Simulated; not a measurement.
Starting cell, SiSe$_{2}$ (SiS2 type, space group Ibam):

```
CELL_PARAMETERS angstrom
     -3.14954     4.65342     2.92796
      3.14954    -4.65342     2.92796
      3.14954     4.65342    -2.92796
ATOMIC_POSITIONS crystal
  Se 0.87181 0.79473 0.66653
  Se 0.37181 0.70527 0.07708
  Se 0.62819 0.29473 0.92292
  Se 0.12819 0.20527 0.33347
  Si 0.75000 0.75000 0.00000
  Si 0.25000 0.25000 0.00000
```

In this cell atom 6 (Si, nearest neighbour Se at 2.289 Å; its periodic images, 5.9 Å or more away, move with it) is moved by s along Cartesian [110], unit vector (0.707, 0.707, 0.000); all other atoms and the cell stay fixed.

Level of theory: PBEsol (plane waves to 420 eV, PAW, scalar-relativistic). k mesh 6×6×6 (Γ-centred), Fermi-Dirac smearing 0.05 eV. The energy includes the smearing's −TS. SiSe2 was relaxed with its symmetry unable to fall. The PAW data are the program's earlier set. ΔE is measured from the undisplaced structure.

```
s (Å)   ΔE (meV/cell)
------  -------------
-0.460           1449
-0.368            911
-0.276            505
-0.184            222
-0.092             55
0.000               0
0.092              55
0.184             222
0.276             505
0.368             911
0.460            1449
```

What force constant k = d²E/ds² at s = 0 does the table give?

13 eV/Å². It is the second difference of the nearest points, corrected with the next pair.

With k = 12.97 eV/Å² from the forces, is the well harmonic out to s = 0.460 Å?

½ks² = 1372 meV/cell against the computed 1449 meV/cell, so the well is stiffer than harmonic there.

(For displaced atoms, the force is minus the slope of the energy, and its curvature is a force constant, which sets phonon frequencies.)
